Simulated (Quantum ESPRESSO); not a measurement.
```
Be3N2
1.0
    2.87010     0.00000     0.00000
   -1.43505     2.48558     0.00000
    0.00000     0.00000     9.55190
Be N
6 4
Direct
  0.33333   0.66667   0.07795
  0.66667   0.33333   0.92205
  0.66667   0.33333   0.57795
  0.33333   0.66667   0.42205
  0.00000   0.00000   0.25000
  0.00000   0.00000   0.75000
  0.00000   0.00000   0.00000
  0.00000   0.00000   0.50000
  0.33333   0.66667   0.25000
  0.66667   0.33333   0.75000
```
The cell was made here from a computed Materials Project entry: strained by -2 % along the unique axis and by +1 % across it, atoms relaxed (PBE without dispersion, pw.x of a modified build of Quantum ESPRESSO, symmetry kept). The parent is Be3N2 in P6₃/mmc; whether this form has been observed was not checked. Stability against distortions was not tested.

A lattice sum over point charges, one formal value an element (Be +2, N -3), with no Sternheimer factor, costs far less than a self-consistent run. Taken along the main axis of each site's self-consistent tensor, it gives:

```csv
site,"V along that axis, point charges (a.u.)"
"Be1 (atoms 1, 2, 3, 4)",-0.068
"Be2 (atoms 5, 6)",0.212
"N1 (atoms 7, 8)",-0.078
"N2 (atoms 9, 10)",0.069
```

Q: How do the values of the PAW reconstruction of the field gradient on a scalar-relativistic PBE ground state (Quantum ESPRESSO, JTH datasets) compare?

A: 
```csv
site,"Vzz, PAW (a.u.)",PAW over point charges
Be1,-0.048,0.7
Be2,0.155,0.7
N1,-0.163,2.1
N2,0.175,2.5
```
  Cores are frozen. Against all-electron runs on small test molecules, this scheme's |Vzz| missed by under 1 % on N. Be had no test against all-electron runs.
